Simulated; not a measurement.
BaCuTeF:
Space group P4/nmm, origin choice 1 (No. 129); a = 4.3593 Å, b = 4.3593 Å, c = 9.2747 Å, α = 90.00°, β = 90.00°, γ = 90.00°

```json
[
 {"atom": "Ba", "site": "2c", "symmetry": "4mm", "x": "0.5000", "y": "0.0000", "z": "0.3415"},
 {"atom": "Cu", "site": "2a", "symmetry": "-4m2", "x": "0.0000", "y": "0.0000", "z": "0.0000"},
 {"atom": "Te", "site": "2c", "symmetry": "4mm", "x": "0.0000", "y": "0.5000", "z": "0.1609"},
 {"atom": "F", "site": "2b", "symmetry": "-4m2", "x": "0.5000", "y": "0.5000", "z": "0.5000"}
]
```

Relaxed at zero pressure with plane-wave PAW PBEsol.

Question: The volume is raised by 6 % and shape and atoms relax at that volume. What pressure results, and how do the axes share the change?

Answer: -2.7 GPa; a 1.3 %, b 1.3 %, c 3.3 %; the energy rises by 12 meV/atom.

Question: The gap sampled on the k-mesh is 0.85 eV before. And after?

Answer: 0.92 eV.

Question: Give the new structure.

Answer: 
Space group P4/nmm, origin choice 1 (No. 129); a = b = 4.4165 Å, c = 9.5781 Å, α = β = γ = 90.00°

```json
[
 {"atom": "Ba", "site": "2c", "symmetry": "4mm", "x": "0.5000", "y": "0.0000", "z": "0.3438"},
 {"atom": "Cu", "site": "2a", "symmetry": "-4m2", "x": "0.0000", "y": "0.0000", "z": "0.0000"},
 {"atom": "Te", "site": "2c", "symmetry": "4mm", "x": "0.0000", "y": "0.5000", "z": "0.1570"},
 {"atom": "F", "site": "2b", "symmetry": "-4m2", "x": "0.5000", "y": "0.5000", "z": "0.5000"}
]
```

The phase is kept; no other phase was compared at this pressure.

The workflow started from a Materials Project entry (that database holds measured and hypothetical structures alike); the Crystallography Open Database copy checked does not list it. Its standing as an ambient phase is unchecked. The cell was relaxed with PBEsol under the symmetry of its start; phonons show weakly imaginary modes. No spin polarisation was allowed. No Hubbard U is applied. Scalar-relativistic: spin–orbit coupling is off unless named, which matters more the heavier the elements.

Potentials: the earlier of the program's two PAW sets. The files were generated under PBE; for other functionals the program regenerates the frozen cores, and for LDA and PBEsol the local potential too.
